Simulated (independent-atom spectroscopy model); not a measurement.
Simulated ion backscattering from a thin film (Rutherford cross sections with L'Ecuyer screening, mean atomic weights, no energy loss or resonances); ideal resolution, and atoms about as light as the ion give no peak. Conditions: 1 MeV ⁴He ions, scattering angle 120°.

Question: Which composition gives this spectrum?

```csv
energy (keV),relative intensity
464,45.5
607,40.0
790,100.0
```

In this model the signal per atom, relative to the largest, is 0.114 for the peak at 464, 0.267 for the peak at 607, 1.00 for the peak at 790.

A. MgV₈O₂₀
B. MgV₆O₁₅
C. Mg₃V₂O₈
D. Mg₂VO₄

Answer: C. Assignments: 464 O, 607 Mg, 790 V. Intensity over signal per atom gives O 45.5/0.114 ≈ 400, Mg 40.0/0.267 ≈ 150, V 100.0/1.00 ≈ 100, in the ratio 8 : 3 : 2.
